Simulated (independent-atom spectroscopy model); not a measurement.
## Co₃O₄: ion backscattering

Material: Co₃O₄, density 5.922 g/cm³ (from a cell in the Crystallography Open Database). Calculated for a thin film: kinematic factor at the mean atomic weight, Rutherford cross section in the laboratory frame with L'Ecuyer screening, area = atoms × cross section. Energy loss, isotope splitting and nuclear resonances are left out, resolution is ideal, and atoms about as light as the ion give no peak.

Conditions: 1 MeV ⁴He ions, scattering angle 165°.

| energy (keV) | assignment | relative intensity | kinematic factor | cross section (b/sr) |
| --- | --- | --- | --- | --- |
| 366 | O | 10.5 | 0.3659 | 0.302 |
| 765 | Co | 100.0 | 0.7653 | 3.84 |

**Question.** How do the shares of the listed intensity compare with the atomic fractions?

**Answer.** Co: 90.5 % of the intensity, 42.9 % of the atoms; O: 9.5 % of the intensity, 57.1 % of the atoms. The Rutherford cross section grows roughly as Z².
